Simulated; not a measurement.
An acoustic mirror alternates quarter-wave layers of high and low impedance; the larger the ratio, the fewer layers.

The reference row is bcc W. Each row is paired with the reference. Frequency 2 GHz, 3 pairs, polycrystalline averages.

Computed with a plane-wave PAW program. density: r²SCAN, relaxed cell; longitudinal speed: r²SCAN, elastic tensor, Hill average.

Runs started from generated or typed cells of the structure named: bcc W; AlN. Spin–orbit coupling is left out unless named.

| crystal | density (g/cm³) | v_l (km/s) |
|---|---|---|
| Li2S (anti-fluorite) | 1.66 | 7.34 |
| LiH (rock salt) | 0.82 | 10.78 |
| Li2Se (anti-fluorite) | 2.88 | 5.04 |
| LiF (rock salt) | 2.71 | 7.55 |
| LiCl (rock salt) | 2.11 | 5.63 |
| Li2O (anti-fluorite) | 2.08 | 9.53 |
| CsI (CsCl type) | 4.40 | 2.24 |
| bcc W, reference | 19.20 | 5.28 |
| LiI (rock salt) | 4.08 | 3.09 |
| AlN (wurtzite) | 3.27 | 10.89 |
| KI (rock salt) | 3.09 | 2.62 |

Model: Z = ρ v_l; layer = v_l/4f; ratio = larger Z over smaller Z; isolation ≈ 20 × 3 × log₁₀(ratio), up to a constant set by the substrate.

Q: Work out impedance, quarter wave, impedance ratio and isolation for CsI.

A: 
- Z = 4.40 × 2.24 = 9.86 MRayl
- quarter wave: 2.24 km/s/(4 × 2 GHz) = 280 nm
- impedance ratio: larger of 9.86/101.38 and its inverse = 10.282
- isolation: 20 × 3 × log₁₀(10.282) = 61 dB

Q: Put the candidates in order of impedance ratio, highest first.

A: The same steps for every row:

```tsv
crystal	impedance (MRayl)	quarter wave (nm)	impedance ratio	isolation (dB)
Li2S (anti-fluorite)	12.18	918	8.323	55
LiH (rock salt)	8.84	1350	11.468	64
Li2Se (anti-fluorite)	14.52	630	6.982	51
LiF (rock salt)	20.46	944	4.955	42
LiCl (rock salt)	11.88	704	8.534	56
Li2O (anti-fluorite)	19.82	1190	5.115	43
CsI (CsCl type)	9.86	280	10.282	61
bcc W, reference	101.38	660	1.000	0
LiI (rock salt)	12.61	386	8.040	54
AlN (wurtzite)	35.61	1360	2.847	27
KI (rock salt)	8.10	328	12.516	66
```

In order of impedance ratio, highest first: KI (12.516 ± 0.40), LiH (11.468 ± 0.36), CsI (10.282 ± 0.33), LiCl (8.534 ± 0.27) ≈ Li2S (8.323 ± 0.26) ≈ LiI (8.040 ± 0.25), Li2Se (6.982 ± 0.22), Li2O (5.115 ± 0.16) ≈ LiF (4.955 ± 0.16), AlN (2.847 ± 0.090). The ± follows from allowances picked for this note (density 1 %, longitudinal speed 3 %), carried to first order and added in quadrature, each row's own inputs moving alone; ≈ joins neighbours closer than their two ± added in quadrature.

Sputtered films are textured or amorphous and softer than these crystals; shear waves need a mirror of their own. Where several phases of a formula are at hand, those over 0.1 eV/atom above the lowest were not drawn (by r²SCAN where it compared them, else by the largest value; a layered or molecular lowest phase counts only with a dispersion term); other phases could lie lower still. Rows are a sample by related chemistry or structure, familiar materials first, kept where one row at least reaches a ratio of 2.5. Limits of the draw: impedance over 8 MRayl; for moduli and speeds, an anisotropy index under 2.5, no layered crystals; no unfamiliar magnets, and cubic perovskites only if shown or known to be stable. As a rule kept out of such tables: 4f compounds, open-shell compounds run without a Hubbard term, cells found unstable in the tests at hand, cells close to a higher symmetry, and runs set to a pressure or over 12 % in volume from the crystal's fullest run.
